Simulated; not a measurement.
What does the program print for the nuclei with this input?

The cell is a computed structure from the Materials Project (it need not be an observed phase), taken as it stands.

```yaml
crystal:
  lattice:
    - [6.4492955945, 3.7235025476, 3.4220828379]
    - [-6.4492955945, 3.7235025476, 3.4220828379]
    - [0.0, -7.4470050951, 3.4220828379]
  atoms:
    - { symbol: K, position: [0.128299, 0.82688, 0.314731] }
    - { symbol: K, position: [0.82688, 0.314731, 0.128299] }
    - { symbol: K, position: [0.314731, 0.128299, 0.82688] }
    - { symbol: K, position: [0.871701, 0.17312, 0.685269] }
    - { symbol: K, position: [0.17312, 0.685269, 0.871701] }
    - { symbol: K, position: [0.685269, 0.871701, 0.17312] }
    - { symbol: H, position: [0.261865, 0.568538, 0.458381] }
    - { symbol: H, position: [0.568538, 0.458381, 0.261865] }
    - { symbol: H, position: [0.458381, 0.261865, 0.568538] }
    - { symbol: H, position: [0.738135, 0.431462, 0.541619] }
    - { symbol: H, position: [0.431462, 0.541619, 0.738135] }
    - { symbol: H, position: [0.541619, 0.738135, 0.431462] }
    - { symbol: P, position: [0.819944, 0.721385, 0.552439] }
    - { symbol: P, position: [0.721385, 0.552439, 0.819944] }
    - { symbol: P, position: [0.552439, 0.819944, 0.721385] }
    - { symbol: P, position: [0.180056, 0.278615, 0.447561] }
    - { symbol: P, position: [0.278615, 0.447561, 0.180056] }
    - { symbol: P, position: [0.447561, 0.180056, 0.278615] }
    - { symbol: "N", position: [0.205582, 0.447748, 0.359002] }
    - { symbol: "N", position: [0.447748, 0.359002, 0.205582] }
    - { symbol: "N", position: [0.359002, 0.205582, 0.447748] }
    - { symbol: "N", position: [0.794418, 0.552252, 0.640998] }
    - { symbol: "N", position: [0.552252, 0.640998, 0.794418] }
    - { symbol: "N", position: [0.640998, 0.794418, 0.552252] }
    - { symbol: O, position: [0.801643, 0.640689, 0.359149] }
    - { symbol: O, position: [0.359149, 0.801643, 0.640689] }
    - { symbol: O, position: [0.640689, 0.359149, 0.801643] }
    - { symbol: O, position: [0.198357, 0.359311, 0.640851] }
    - { symbol: O, position: [0.640851, 0.198357, 0.359311] }
    - { symbol: O, position: [0.359311, 0.640851, 0.198357] }
    - { symbol: O, position: [0.668567, 0.984838, 0.870762] }
    - { symbol: O, position: [0.870762, 0.668567, 0.984838] }
    - { symbol: O, position: [0.984838, 0.870762, 0.668567] }
    - { symbol: O, position: [0.331433, 0.015162, 0.129238] }
    - { symbol: O, position: [0.129238, 0.331433, 0.015162] }
    - { symbol: O, position: [0.015162, 0.129238, 0.331433] }
kpoints:
  mp_grid: { grid: [3, 3, 3] }
scf:
  occupations: { method: fermi_dirac, width: 0.02 }
hamiltonian:
  xc: r2scan
  pseudopotentials: { kind: paw }
output:
  forces: true
  stress: true
  populations: true
  efg:
    quadrupole_moments_barn: { K: 0.0603, H: 0.00285783, "N": 0.02044, O: -0.02558 }
    contact_densities: true
```

```sh
dft run input.yaml --threads 1 --pin off --max-ram 2560MiB --backend cpu --events-out ev --progress --plain --runs-dir out
```

Of the output, the block on the nuclei alone is shown; the set-up, the SCF iterations, energies, forces and stress are cut. One atom of each set with nearly equal values is shown.

```
--- PAW observables at the nuclei: V_zz in 10²¹ V/m², potentials from the cell's mean, atoms counted from 1 ---
  atom   1  K  V_zz =    +0.716117   η = 0.8795   by run symmetry: allowed   C_q = +1.0441 MHz
            electrostatic potential = -2063.846469 V   contact ρ = 34722.663699 e/Å³
  atom   7  H  V_zz =    +2.834571   η = 0.1576   by run symmetry: allowed   C_q = +0.1959 MHz
            electrostatic potential = -37.036635 V   contact ρ = 2.893696 e/Å³
  atom  13  P  V_zz =    -4.874784   η = 0.6999   by run symmetry: allowed
            electrostatic potential = -1487.071333 V   contact ρ = 15983.720729 e/Å³
  atom  19  N  V_zz =    -7.456448   η = 0.0176   by run symmetry: allowed   C_q = -3.6853 MHz
            electrostatic potential = -510.038958 V   contact ρ = 1408.538608 e/Å³
  atom  25  O  V_zz =    +7.910838   η = 0.0468   by run symmetry: allowed   C_q = -4.8930 MHz
            electrostatic potential = -619.430177 V   contact ρ = 2152.346576 e/Å³
  atom  31  O  V_zz =    +7.750650   η = 0.2180   by run symmetry: allowed   C_q = -4.7939 MHz
            electrostatic potential = -619.610956 V   contact ρ = 2152.312507 e/Å³
```

The run took 1.7 min of wall time (1.7 min of CPU time) and 1.7 GiB at its peak, on 1 thread of Arm Neoverse V2 (aarch64; 8 cores open to the job, memory cap 2.5 GiB, no GPU), a shared host with a load of 0.5 a core.

The largest force is 0.6 eV/Å, so the atoms aren't at the calculated equilibrium and relaxing them would move these values.
